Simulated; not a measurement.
SrTe (rock salt, Fm-3m), a = b = c = 6.526 Å, α = β = γ = 90.00°; the cell used has 2 atoms.

Relaxed with LDA.

Q: Decompose the optical modes at the zone centre into irreducible representations, and say which are infrared and Raman allowed.

A: Point group m-3m: Γ_opt = T1u. Infrared: T1u. Raman: none.

Q: Assign frequencies (DFPT, plane-wave PAW LDA; without the LO–TO term).

A: T1u 125 cm⁻¹.

Symmetry was held in the LDA relaxation; of distortions, only those at the zone centre were tested. Spin–orbit coupling is left out wherever it is not named.

Potentials: the later of the program's two PAW sets.
